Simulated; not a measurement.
Values for one crystal, relaxed and computed with PBEsol in a plane-wave PAW code; other levels are named.

Volume per atom: 13.06 Å³
Electronic character: metallic (no gap)
Zone-centre stability: no imaginary mode at Γ
Formation energy from the elements (no fitted shifts): -30 kJ/mol-atom
Density of states at the Fermi level: 1.00 states/eV per atom (mean over ±0.08 eV)
Highest zone-centre frequency: 836 cm⁻¹

Problem. Pick the material that matches.
(A) ScRhN2, R-3m (Sc on 3b, Rh on 3a, N on 6c)
(B) MoN, P6_3/mmc (Mo on 2b, Mo on 2a, N on 4f)
(C) CaGaN, P4/nmm (Ga on 2c, Ca on 2c, N on 2c)
(D) Ni3SnN, anti-perovskite

Solution. A, ScRhN2, R-3m (Sc on 3b, Rh on 3a, N on 6c)

The start of the workflow was typed in or built on a structure type; neither database checked (COD, Materials Project) lists it. Its standing as an ambient phase is unchecked. Symmetry was held in the PBEsol relaxation. The workflow began spin-polarised and lost its moments. As this level gives no gap, phonon frequencies hold no LO–TO term and depend on the k-mesh and smearing (Fermi–Dirac, 0.1 eV here). The references are the lowest solids computed at this level, not always the standard phases (solids in place of the gases). Scalar-relativistic: spin–orbit coupling is off unless named, which matters more the heavier the elements.

Potentials: the later of the program's two PAW sets.
